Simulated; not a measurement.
Computed properties of SnO

SnO:
```
CELL_PARAMETERS angstrom
      3.78953     0.00000     0.00000
      0.00000     3.81040     0.00000
      0.00000     0.00000     5.02212
ATOMIC_POSITIONS crystal
  Sn 0.00000 0.00000 0.27181
  Sn 0.50000 0.50000 0.72819
  O  0.00000 0.50000 0.49902
  O  0.50000 0.00000 0.50098
```

Space group Pmmn (No. 59); conventional cell a = 3.790 Å, b = 3.810 Å, c = 5.022 Å, α = β = γ = 90.00°.

Method: plane-wave PAW HSE06. Geometry: relaxed at this level of theory. Other levels are named where they apply.

**Cell and energy**

Volume per atom: 18.13 Å³
Density: 6.17 g/cm³

**Electronic structure**

Band gap: 0.75 eV (indirect)
Valence-band maximum: at Γ
Conduction-band minimum: at S (k = 0.500, 0.500, 0.000 in fractions of the reciprocal vectors)
Smallest direct gap on the standard path: 2.69 eV

**Mechanics**

- Bulk modulus (Birch–Murnaghan fit): 20.6 GPa
- Pressure derivative B′: 11.7

**Charges**

- Bader charges = Sn +1.35, O -1.35 e

The cell lies within 0.08 Å of space group P4/nmm, so the lower symmetry may be a remainder of the relaxation. Symmetry was held in the HSE06 relaxation. The hybrid was solved on a coarse mesh, the path and, where they were found, the r²SCAN edge points; its band edges are the extreme levels among these. Spin–orbit coupling is left out wherever it is not named.

Potentials: the later of the program's two PAW sets.
